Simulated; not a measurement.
### Question
Free-standing sheets of C4H, diamond (111) sheet of 4 bilayers layer and Zr2CO2, M2XT2 MXene (fcc sites)-type layer are relaxed with plane-wave PAW PBE. Aligned at the vacuum level, what band offsets and what type of junction result?

### Answer
C4H: VBM -3.69, CBM -0.89 eV; Zr2CO2: VBM -5.34, CBM -4.37 eV. Valence offset 1.65 eV (C4H higher), conduction offset 3.48 eV (Zr2CO2 lower): type III (broken gap).

Mismatch of the primitive lattice constants: 2.528 against 3.307 Å, 23.6 %.

Natural alignment of Kohn–Sham levels: no interface dipole, strain or quasiparticle shift.

All cells were relaxed under the symmetry of their starts (and spin orders); stability against distortions was not tested throughout. Rows with no word on spin ran without spin polarisation. Spin–orbit coupling is left out wherever it is not named. Constructed layers (a layer type filled with these elements): C4H, diamond (111) sheet of 4 bilayers layer; Zr2CO2, M2XT2 MXene (fcc sites)-type layer.

Potentials: the later of the program's two PAW sets.
